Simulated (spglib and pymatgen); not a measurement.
This cell was written in a non-standard basis with a shifted origin.

```
ScCuO2
1.0
    1.61069    -2.78980     0.00000
    1.61069     2.78980    11.38010
    1.61069    -2.78980    11.38010
Cu O Sc
2 4 2
Cartesian
  2.09552  -0.27851  14.64630
  3.70620  -1.20843  20.33624
  3.70620  -1.20843  18.51155
  2.09552  -0.27851  12.82162
  2.09551   1.58137  10.78082
  3.70621  -3.06831  16.47099
  2.09552  -2.13835   6.11123
  2.09552  -2.13835  11.80128
```

### Question
Find the space group, the conventional cell and the occupied Wyckoff positions.

### Answer
Hexagonal, point group 6/mmm, Pearson symbol hP8; the primitive cell holds 8 atoms. Sites, in one of the equivalent choices of origin:

Space group P6₃/mmc (No. 194); a = 3.221 Å, b = 3.221 Å, c = 11.380 Å, α = 90.00°, β = 90.00°, γ = 120.00°

| atom | site | symmetry | x | y | z |
|---|---|---|---|---|---|
| Sc | 2a | -3m. | 0.0000 | 0.0000 | 0.0000 |
| Cu | 2c | -6m2 | 0.3333 | 0.6667 | 0.2500 |
| O | 4f | 3m. | 0.3333 | 0.6667 | 0.0897 |

Structure: Materials Project mp-3642, relaxed with DFT. Analysis: spglib and pymatgen, 0.01 Å.
